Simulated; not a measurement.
Here is the system:

KMgH$_{3}$:
```yaml
crystal:
  lattice:
    - [3.97639, 0.00000, 0.00000]
    - [0.00000, 3.97639, 0.00000]
    - [0.00000, 0.00000, 3.97639]
  atoms:
    - { symbol: K, position: [0.00000, 0.00000, 0.00000] }
    - { symbol: Mg, position: [0.50000, 0.50000, 0.50000] }
    - { symbol: H, position: [0.50000, 0.00000, 0.50000] }
    - { symbol: H, position: [0.00000, 0.50000, 0.50000] }
    - { symbol: H, position: [0.50000, 0.50000, 0.00000] }
```

This is the PBEsol-relaxed structure.

Question: All from PBEsol in a plane-wave PAW code, unless another level is named. Predict the electronic dielectric constant ε∞ (DFPT).

Answer: 3.70.

Question: Give the Born charges (a third of the trace).

Answer: K +0.97, Mg +1.86, H -0.94 e.

Space group Pm-3m (cubic perovskite). The first step of the workflow began from a Materials Project structure, measured or hypothetical; the Crystallography Open Database files this formula in space group No. 221, but the cells were not matched. Whether it is the stable phase at ambient conditions was not checked. The cell was relaxed with PBEsol under the symmetry of its start; its stability against distortions is not shown here.

Potentials: the later of the program's two PAW sets.
